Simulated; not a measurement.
AlN (rock salt, Fm-3m), plane-wave PAW PBEsol. The conduction-band minimum lies at X, with 3 equivalent valleys. Second derivatives d²E/dk² of the lowest band at one valley (eV·Å²), along Cartesian directions:

```tsv
direction	d²E/dk²
[100]	13.09
[010]	22.78
[001]	22.78
[110]	17.94
[101]	17.94
[011]	22.72
```

Q: Find the principal effective masses, the density-of-states mass and the conductivity mass.

A: Off-diagonal terms follow from H_xy = H[110] − (H_xx + H_yy)/2, and m*/mₑ = 7.620 eV·Å² over each eigenvalue: 0.33, 0.34, 0.58. One valley's DOS mass (m₁m₂m₃)^(1/3) = 0.40, conductivity mass 3/(Σ 1/mᵢ) = 0.39 mₑ.

Q: What effective density of states Nc follows at 300 K for parabolic valleys?

A: Nc = 2.509e19 × 3 × (0.40)^(3/2) ≈ 1.9e19 cm⁻³.

This is a known high-pressure phase of the composition, computed here at zero pressure and temperature. Symmetry was held in the PBEsol relaxation; its stability against distortions is not shown here.

Potentials: the later of the program's two PAW sets.

Edges and masses are those of Kohn–Sham bands, whose gap is no quasiparticle gap.
